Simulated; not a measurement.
# Computed properties of VPO$_{4}$

VPO4:
```
CELL_PARAMETERS angstrom
      3.91629     2.61506     0.00000
     -3.91629     2.61506     0.00000
      0.00000     0.00000     6.30765
ATOMIC_POSITIONS crystal
  V  0.50000 0.50000 0.50000
  V  0.50000 0.50000 0.00000
  P  0.15140 0.84860 0.25000
  P  0.84860 0.15140 0.75000
  O  0.79277 0.71998 0.25000
  O  0.20723 0.28002 0.75000
  O  0.71998 0.79277 0.75000
  O  0.28002 0.20723 0.25000
  O  0.25837 0.74163 0.44997
  O  0.74163 0.25837 0.55003
  O  0.74163 0.25837 0.94997
  O  0.25837 0.74163 0.05003
```
The run is spin-polarised; directions of the spins, atom by atom: ↑ ↓ 0 0 0 0 0 0 0 0 0 0.

Space group Cmcm (No. 63); conventional cell a = 5.2301 Å, b = 7.8326 Å, c = 6.3076 Å, α = β = γ = 90.00°.

Method: HSE06 in a plane-wave PAW code. The cell and atoms are relaxed at this level. Other levels are named where they apply.

### Cell and energy

```json
{
 "volume_per_atom": "10.77 Å³",
 "density": "3.75 g/cm³"
}
```

### Electronic structure

```json
{
 "band_gap": "3.33 eV (indirect)",
 "valence_band_maximum": "on the D2–A line, 67 % of the way from D2 (k = 0.120, 0.120, 0.500 in fractions of the reciprocal vectors)",
 "conduction_band_minimum": "at Y2 (k = -0.500, 0.500, 0.000 in fractions of the reciprocal vectors)",
 "smallest_direct_gap_on_the_standard_path": "3.45 eV"
}
```

### Magnetism

```json
{
 "magnetic_order": "antiferromagnetic",
 "net_moment": "0.00 μB per atom"
}
```

The first step of the workflow began from a Materials Project structure, measured or hypothetical; the Crystallography Open Database files this formula in space group No. 63, but the cells were not matched. Its standing as an ambient phase is unchecked. The cell was relaxed with HSE06 under the symmetry of its start, as lowered by the spin order; its stability against distortions is not shown here. The final state is antiferromagnetic, chosen from 2 collinear starts compared on coarse meshes with r²SCAN (ties went to the first, and starts can fall back to one state), not a proven ground state. Other orbital occupations within this spin state were not tried. The hybrid was solved on a coarse mesh, the path and, where they were found, the r²SCAN edge points; its band edges are the extreme levels among these. Point labels and valley counts follow the cell and symmetry of the run, lower than the named group.

Potentials: the later of the program's two PAW sets.
